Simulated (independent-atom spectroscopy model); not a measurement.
Simulated: angle-resolved photoelectron peak ratio of a uniform film on a substrate, with effective attenuation lengths from TPP-2M inelastic mean free paths (nominal band gaps) corrected for elastic scattering by the single-scattering albedo, Dirac-Hartree-Slater cross sections, magic-angle geometry in the dipole approximation. Angles are from the surface normal. Film Ta (14.73 g/cm³) on GaN (6.15 g/cm³), photon energy 1486.7 eV, peaks Ta 4d5/2 (film) and Ga 2p3/2 (substrate).

Attenuation lengths: 1.59 nm for the film peak in the film, 0.713 nm for the substrate peak in the film and 0.707 nm in the substrate.

Task: The model is R = R∞·[1 − exp(−d/(L_f cos θ))]/exp(−d/(L_s cos θ)), with L_f and L_s the lengths of the film and substrate peaks in the film, and R∞ = 1.078 the ratio of the two bulk signals. How thick is the film?

```csv
emission angle (°),film/substrate ratio
0,1.58
10,1.62
20,1.79
30,2.12
40,2.78
45,3.35
50,4.25
55,5.74
```

Result: d = 0.88 nm. At normal emission 1 − exp(−d/L_f) = 0.426 and exp(−d/L_s) = 0.291, which gives R ≈ 1.58.
